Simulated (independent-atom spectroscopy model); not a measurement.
**Th₂Si₃Ir: electron-excited X-ray lines**

Material: Th₂Si₃Ir, density 9.918 g/cm³ (from a DFT-relaxed cell). Calculated thin-foil intensities (RBEB ionisation, xraylib yields and rates) for an ideal detector. Only a fixed set of main lines is modelled (Kα, Kβ; from Sc Lℓ, Lη, Lα, Lβ1-4,6,15, Lγ1-3; from Gd Mα and Mβ, which are rough), and Siegbahn partners within 80 eV are merged at their weighted mean. Lines under 0.5 % are left out.

Input settings:

```yaml
task: "edx"
elements: ["Th", "Si", "Ir"]
counts: [2, 3, 1]
density: 9.918   # g/cm^3
beam_energy: 300.0   # keV
range_end: 40   # keV
```

Conditions: 300 keV beam, spectrum up to 40 keV.

```
energy (keV)  assignment  relative intensity
       1.740    Si Kα1,2                69.2
       1.836    Si Kβ1,3                 1.9
       1.979    Ir Mα1,2                43.2
       2.052       Ir Mβ                16.7
       2.996    Th Mα1,2               100.0
       3.147       Th Mβ                58.5
       8.041       Ir Lℓ                 1.4
       9.167    Ir Lα1,2                28.7
      10.510      Ir Lβ4                 1.8
      10.708      Ir Lβ1                10.9
      10.868      Ir Lβ3                 2.2
      10.919   Ir Lβ2,15                 5.2
      11.118       Th Lℓ                 3.1
      12.513      Ir Lγ1                 2.1
      12.809      Th Lα2                 5.3
      12.924      Ir Lγ3                0.59
      12.968      Th Lα1                46.7
      14.970      Th Lβ6                0.79
      15.619   Th Lβ2,15                10.7
      15.641      Th Lβ4                 2.3
      16.202      Th Lβ1                16.9
      16.426      Th Lβ3                 2.1
      18.980      Th Lγ1                 3.8
      19.304      Th Lγ2                0.62
      19.505      Th Lγ3                0.64
```

Q: How do the shares of the listed intensity compare with the atomic fractions?

A: Th: 57.8 % of the intensity, 33.3 % of the atoms; Ir: 25.9 % of the intensity, 16.7 % of the atoms; Si: 16.3 % of the intensity, 50.0 % of the atoms. Ionisation cross sections and fluorescence yields differ from line to line.
